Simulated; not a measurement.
BaNiF6:
```cif
data_Ba3F18Ni3
_chemical_formula_sum 'Ba3 Ni3 F18'
_space_group_name_H-M_alt 'R-3m :H'
_space_group_IT_number 166
_space_group_name_Hall '-R 3 2"'
_cell_length_a 7.31984
_cell_length_b 7.31984
_cell_length_c 6.96541
_cell_angle_alpha 90.000
_cell_angle_beta 90.000
_cell_angle_gamma 120.000
loop_
_atom_site_label
_atom_site_type_symbol
_atom_site_symmetry_multiplicity
_atom_site_Wyckoff_symbol
_atom_site_fract_x
_atom_site_fract_y
_atom_site_fract_z
_atom_site_occupancy
Ba1 Ba 3 b 0.00000 0.00000 0.50000 1
Ni1 Ni 3 a 0.00000 0.00000 0.00000 1
F1 F 18 h 0.11258 0.22516 0.15179 1
```
(The calculation used a cell of 8 atoms; values per cell refer to that cell.)

Relaxed at zero pressure with r²SCAN (plane waves, PAW).

### Question
The volume is raised by 6 % and shape and atoms relax at that volume. What pressure results, and how do the axes share the change?

### Answer
-2.8 GPa; a 2.3 %, b 2.3 %, c 1.3 %; the energy rises by 8 meV/atom.

### Question
The gap sampled on the k-mesh is 2.20 eV before. And after?

### Answer
2.23 eV.

### Question
Give the new structure.

### Answer

Space group R-3m, hexagonal axes (No. 166); a = 7.4876 Å, b = 7.4876 Å, c = 7.0562 Å, α = 90.00°, β = 90.00°, γ = 120.00°

| atom | site | symmetry | x | y | z |
|---|---|---|---|---|---|
| Ba | 3b | -3m | 0.0000 | 0.0000 | 0.5000 |
| Ni | 3a | -3m | 0.0000 | 0.0000 | 0.0000 |
| F | 18h | .m | 0.1104 | 0.2208 | 0.1507 |

The phase is kept; no other phase was compared at this pressure.

The workflow started from a Materials Project entry (that database holds measured and hypothetical structures alike); the Crystallography Open Database copy checked does not list it. Whether it is the stable phase at ambient conditions was not checked. The r²SCAN relaxation kept the symmetry of its start; whether a distortion lowers the energy is not shown. The run is not spin-polarised. No Hubbard U is applied. Scalar-relativistic: spin–orbit coupling is off unless named, which matters more the heavier the elements.

Potentials: the later of the program's two PAW sets.
